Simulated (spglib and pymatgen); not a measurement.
**SnS: one structure**

```
CELL_PARAMETERS angstrom
      0.00000     2.90530     2.90530
      2.90530     0.00000     2.90530
      2.90530     2.90530     0.00000
ATOMIC_POSITIONS crystal
  Sn 0.50000 0.50000 0.50000
  S  0.00000 0.00000 0.00000
```

Q: Compute the reciprocal basis b1, b2, b3 (a_i·b_j = 2π δ_ij).

A: rows in 1/Å:
```
-1.0813   1.0813   1.0813
 1.0813  -1.0813   1.0813
 1.0813   1.0813  -1.0813
```

Zone volume 5.057 Å⁻³.

Q: How many irreducible k-points remain of a Γ-centred 8×8×8 mesh, with time reversal?

A: 29 of 512.

The structure is the DFT-relaxed one (GGA, GGA+U or r2SCAN) of Materials Project entry mp-1876. By spglib and pymatgen, symprec 0.01 Å.
